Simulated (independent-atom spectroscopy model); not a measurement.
Model calculation of the angle-resolved photoelectron peak ratio of a uniform film on a substrate, with effective attenuation lengths from TPP-2M inelastic mean free paths (nominal band gaps) corrected for elastic scattering by the single-scattering albedo, Dirac-Hartree-Slater cross sections, magic-angle geometry in the dipole approximation. Angles are from the surface normal. Film Zr (6.27 g/cm³) on Al₂O₃ (3.95 g/cm³), photon energy 5414.7 eV, peaks Zr 2p3/2 (film) and Al 1s (substrate).

Attenuation lengths: 4.85 nm for the film peak in the film, 5.75 nm for the substrate peak in the film and 6.94 nm in the substrate.

Problem. The model is R = R∞·[1 − exp(−d/(L_f cos θ))]/exp(−d/(L_s cos θ)), with L_f and L_s the lengths of the film and substrate peaks in the film, and R∞ = 2.161 the ratio of the two bulk signals. How thick is the film?

```
emission angle (°)  film/substrate ratio
                 0                 0.637
                10                 0.647
                20                 0.682
                30                 0.746
                40                 0.857
                45                 0.938
                50                  1.05
                55                  1.20
```

Solution. d = 1.3 nm. At normal emission 1 − exp(−d/L_f) = 0.235 and exp(−d/L_s) = 0.798, which gives R ≈ 0.637.
